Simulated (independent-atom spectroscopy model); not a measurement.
## X-ray reflectivity of Cu / Si / Sc / Nb / MgO

Simulated: specular X-ray reflectivity by Parratt recursion with Névot-Croce roughness and Henke factors; no beam divergence or background; θ is the grazing angle of incidence, not 2θ. Photon energy 17479.3 eV; layers from the top.

```
layer  density (g/cm³)  thickness (nm)  roughness of its top (nm)
   Cu             7.66              27                       0.11
   Si             2.07            10.1                       0.57
   Sc             2.58            2.41                       0.66
   Nb             7.81            2.68                       0.31
  MgO             3.58       substrate                       0.67
```

(θ (°), log₁₀ R): (0.060, -0.01), (0.070, -0.02), (0.080, -0.02), (0.090, -0.02), (0.100, -0.03), (0.110, -0.03), (0.120, -0.03), (0.130, -0.04), (0.140, -0.05), (0.150, -0.06), (0.160, -0.08), (0.170, -0.12), (0.180, -0.27), (0.190, -0.88), (0.200, -0.80), (0.210, -0.94), (0.220, -0.99), (0.230, -1.31), (0.240, -2.41), (0.250, -1.28), (0.260, -1.03), (0.270, -1.21), (0.280, -2.05), (0.290, -2.22), (0.300, -1.51), (0.310, -1.48), (0.320, -1.86), (0.330, -2.58), (0.340, -2.21), (0.350, -2.12), (0.360, -2.60), (0.370, -2.78), (0.380, -2.06), (0.390, -1.86), (0.400, -2.03), (0.410, -2.73), (0.420, -3.21), (0.430, -2.29), (0.440, -2.11), (0.450, -2.28)

The reflectivity stays below one half from 0.19° on. Away from its ends the grid shows 6 minima deeper than 0.02 in log₁₀ R, and log₁₀ R is -2.3 at 0.45°.
